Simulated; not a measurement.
**What DFT gives for LaPb₃**

```yaml
crystal:
  lattice:
    - [4.90518, 0.00000, 0.00000]
    - [0.00000, 4.90518, 0.00000]
    - [0.00000, 0.00000, 4.90518]
  atoms:
    - { symbol: La, position: [0.00000, 0.00000, 0.00000] }
    - { symbol: Pb, position: [0.00000, 0.50000, 0.50000] }
    - { symbol: Pb, position: [0.50000, 0.00000, 0.50000] }
    - { symbol: Pb, position: [0.50000, 0.50000, 0.00000] }
```

Level: r2SCAN, no spin polarisation; 500 eV; 7×7×7 Γ-centred mesh; fermi-dirac occupations (width 0.0411 eV); the program, fixed geometry.

(1) What does the stress say?

(2) What do density and ELF say about some of the short contacts?

(3) Are the atoms at rest?

(4) Give the Bader charges.

(5) Is it stable against the elements?

(6) Metal or insulator?

Origin: a known structure type with other elements, at an estimated volume, so it need not be a known compound. Caveats: f levels without a U or exact exchange are poorly placed.

Results:

(1) The pressure is 1.4 GPa (compression positive), so with the atoms held at these fractions the cell would first expand.

(2) La–Pb at 3.47 Å: least valence density 0.13 e/Å³ and ELF 0.14 there. Pb–Pb at 3.47 Å: least valence density 0.14 e/Å³ and ELF 0.27 there. Both are smooth PAW fields, read partly inside the augmentation spheres.

(3) The forces vanish by the symmetry of the sites.

(4) Bader charges in e: La +1.35, Pb -0.45. In the mean La gives up most and Pb takes most.

(5) -0.56 eV an atom against the elements' usual phases (free molecules for gases, crystals otherwise, with no correction for O₂ or N₂), so it is bound against them; other compounds may still compete. Relaxing would lower it.

(6) It is a metal, with about 2.4 states/eV a cell as the mean within 0.25 eV of the Fermi level, mostly Pb p (58 %) and La d (21 %).

Timing: the run behind this (4 atoms in its input) took 20 s of wall time on one thread (processor not recorded). The program was a development build.
